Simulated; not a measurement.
A starting guess for ScRh₃N:

```
CELL_PARAMETERS angstrom
      3.95000     0.00000     0.00000
      0.00000     3.95000     0.00000
      0.00000     0.00000     3.95000
ATOMIC_POSITIONS crystal
  Sc 0.00000 0.00000 0.00000
  Rh 0.00000 0.50000 0.50000
  Rh 0.50000 0.00000 0.50000
  Rh 0.50000 0.50000 0.00000
  N  0.50000 0.50000 0.50000
```

Spin-polarised; directions of the starting spins, atom by atom: 0 ↑ ↑ ↑ 0.

Question: What pressure does PBE (plane waves, PAW) find here?

Answer: 29.9 GPa.

Question: Cell and atoms are relaxed under the start's symmetry. What changes?

Answer: The volume grows by 11.8 % and the energy changes by -122 meV/atom; space group Pm-3m. Structure at the end of this first relaxation, on a coarse k-mesh:
```
CELL_PARAMETERS angstrom
      4.09988     0.00000     0.00000
      0.00000     4.09988     0.00000
      0.00000     0.00000     4.09988
ATOMIC_POSITIONS crystal
  Sc 0.00000 0.00000 0.00000
  Rh 0.00000 0.50000 0.50000
  Rh 0.50000 0.00000 0.50000
  Rh 0.50000 0.50000 0.00000
  N  0.50000 0.50000 0.50000
```

The start of the workflow was typed in or built on a structure type; neither database checked (COD, Materials Project) lists it. Its standing as an ambient phase is unchecked. The cell was relaxed with PBE under the symmetry of its start; whether a distortion lowers the energy is not shown. The workflow began spin-polarised and lost its moments.

Potentials: the earlier of the program's two PAW sets.
